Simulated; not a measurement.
NiO (nearly rock salt, R-3m), plane-wave PAW PBE, all energies at zero smearing, with the estimated change up to a 700 eV cutoff added, with one set of potentials and settings (totals compare only within such a set). Cell of 4 atoms (2 O, 2 Ni): -12811.904 eV.

```tsv
element	reference phase	E (eV/atom)
O	C2/m, 4 atoms in the cell, spin-polarised	-565.0000
Ni	Fm-3m, 1 atoms in the cell, spin-polarised	-5839.7239
```

Formation energy per atom, worked out: (-12811.904 − 2×(-565.0000) − 2×(-5839.7239))/4 = -0.614 eV/atom (-59 kJ per mol of atoms), at 0 K, without zero-point energy or fitted corrections.

The cell lies within 0.08 Å of space group Fm-3m (rock salt), so the lower symmetry may be a remainder of the relaxation or due to the spin order. The PBE relaxation kept the symmetry of its start, as lowered by the spin order; of distortions, only those at the zone centre were tested. Magnetic state: antiferromagnetic, chosen from 3 collinear starts compared on coarse meshes (ties went to the first, and starts can fall back to one state), not a proven ground state. Textbook magnetic order: antiferromagnetic. No Hubbard U is applied. The references are the lowest solids computed at this level, not always the standard phases (solids in place of the gases).

Potentials: the later of the program's two PAW sets.
